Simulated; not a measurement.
CeO₂ (fluorite, Fm-3m), the unnamed program at the LDA level (PAW). The conduction-band minimum lies at L, with 4 equivalent valleys. Second derivatives d²E/dk² of the lowest band at one valley (eV·Å²), along Cartesian directions:

```csv
direction,d²E/dk²
[100],2.549
[010],2.549
[001],2.549
[110],4.356
[101],0.7428
[011],0.7428
```

Q: Find the principal effective masses, the density-of-states mass and the conductivity mass.

A: Off-diagonal terms follow from H_xy = H[110] − (H_xx + H_yy)/2, and m*/mₑ = 7.620 eV·Å² over each eigenvalue: 1.2, 10, 10. One valley's DOS mass (m₁m₂m₃)^(1/3) = 5.1, conductivity mass 3/(Σ 1/mᵢ) = 3.0 mₑ.

Q: What effective density of states Nc follows at 300 K for parabolic valleys?

A: Nc = 2.509e19 × 4 × (5.1)^(3/2) ≈ 1.2e21 cm⁻³.

Q: With the computed static dielectric constant 26.7 (mean of the diagonal), estimate a hydrogenic donor's binding energy and radius.

A: E = 13.606 eV × 3.0/26.7² ≈ 57 meV; a = 0.529 Å × ε/m* ≈ 4.7 Å. This is a formal estimate only: the radius is no larger than a unit cell, so the hydrogenic model doesn't hold. The band is mostly Ce 4f, and excess electrons in real CeO₂ localise on Ce as small polarons (Ce³⁺), which band masses from LDA without a U don't describe.

The LDA relaxation kept the symmetry of its start; phonons on a q-mesh show no instability. The run is not spin-polarised. The 4f shell is in the valence. No Hubbard U is applied. Scalar-relativistic: spin–orbit coupling is off unless named, which matters more the heavier the elements.

Potentials: the later of the program's two PAW sets.
